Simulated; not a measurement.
Be (hcp (Mg type)), relaxed and computed with several functionals (plane waves, PAW).

```tsv
functional	a (Å)	c (Å)	V (Å³/atom)
r²SCAN+D4	2.256	3.561	7.85
r²SCAN	2.261	3.568	7.90
PBEsol	2.255	3.558	7.83
PBE	2.262	3.566	7.90
PBE+D3(BJ)	2.214	3.499	7.43
LDA	2.226	3.516	7.54
```

All cells were relaxed under the symmetry of their starts (and spin orders); stability against distortions was not tested throughout.

Potentials: the earlier of the program's two PAW sets. The files were generated under PBE; for other functionals the program regenerates the frozen cores, and for LDA and PBEsol the local potential too.

The program is a plane-wave DFT code.
